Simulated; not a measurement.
InSbO2: balancing the decomposition

The calculation used an electronic-structure code, DFT PBE, scalar-relativistic, plane waves, PAW. Settings: cutoff 420 eV, Γ-centred meshes spaced at most about 0.3 Å⁻¹, and about 0.25 Å⁻¹ or finer for metals (2π included), Gaussian smearing. No spin polarisation.

Formation energies are uncorrected and refer to the elements' standard structures at the same level (O₂ as a molecule).

Temperature and zero-point effects are left out. No dispersion correction is applied, so the spacing and binding between layers, chains or molecules are poorly described (Sb2O3 Pccn). These runs have no spin–orbit coupling, which can matter for Sb.

A trial structure of InSbO2 (reached from: CuPdO2 type (Pmmm); relaxed: space group Pmmm (No. 47), a = 3.304 Å, b = 3.503 Å, c = 6.133 Å) has a formation energy of -0.843 eV/atom. At its composition the lowest mixture among the elements and 14 reference phases computed alike (others may be missing) consists of these:

```csv
phase,source,ΔE_f (eV/atom)
Sb (solid),element,-0.002
In2O3 (Ia-3),Materials Project,-1.556
Sb2O3 (Pccn),Materials Project,-1.283
```

The lowest database cell of Sb (-0.002) lies slightly below the reference, hence the non-zero entry.

Problem. Write the balanced decomposition and find its energy per atom, per formula unit and per mole of formula units.

Solution. Balancing In, Sb and O gives 6 InSbO2 → 4 Sb + 3 In2O3 + Sb2O3. The left side holds 24 atoms, and the products take 4/24 (Sb), 15/24 (In2O3) and 5/24 (Sb2O3) of them. The mixture therefore lies at 4/24 × (-0.002) + 15/24 × (-1.556) + 5/24 × (-1.283) = -1.240 eV/atom. The reaction energy is -1.240 − (-0.843) = -0.397 eV/atom. Times 4 atoms that is -1.588 eV per InSbO2, and times 96.485 it is -153 kJ per mole of InSbO2. Decomposition is downhill, so the trial structure is unstable against this mixture.
